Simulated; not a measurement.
SiO2 in space group Pn-3m (No. 224; Si on 2a, O on 4b) at seven volumes, DFT-HSE06 with PAW potentials, scaled uniformly. One row is withheld.

| V (Å³/atom) | P (GPa) | gap on the k-mesh (eV) |
|---|---|---|
| 8.140 | 34.61 | 7.57 |
| 8.408 | 21.29 | 7.50 |
| 8.677 | 9.84 | 7.35 |
| 8.945 | -0.02 | 6.89 |
| 9.213 | -8.50 | 6.45 |
| 9.482 | ? | ? |
| 9.750 | -22.07 | 5.62 |

### Question
Fit the shown pressures and predict the withheld one.

### Answer
P = (3/2)B₀(x^(7/2) − x^(5/2))[1 + (3/4)(B′ − 4)(x − 1)] with x = (V₀/V)^(2/3). Least squares on the six rows gives V₀ = 8.945 Å³/atom, B₀ = 304 GPa, B′ = 4.00. At V = 9.482, x = 0.9619 and P = -15.77 GPa. The run itself gave -15.80 GPa.

### Question
Do the same for the gap.

### Answer
A parabola in y = ln(V/V₀) gives E_g = 6.93 + (-11.7)y + (-46)y² eV; at y = 0.0583 that is 6.09 eV. The run gave 6.03 eV, so one parabola does not describe all the rows. The gap changes little under strong compression and much faster from 8.677 Å³/atom upwards; the edges may move to other bands or points.

The workflow started from a Materials Project entry (that database holds measured and hypothetical structures alike); the Crystallography Open Database copy checked does not list it. It is not the phase usual at ambient conditions (α-quartz, space group No. 152 or 154). Symmetry was held in the HSE06 relaxation; its stability against distortions is not shown here.

Potentials: the earlier of the program's two PAW sets. The files were generated under PBE; for other functionals the program regenerates the frozen cores, and for LDA and PBEsol the local potential too.
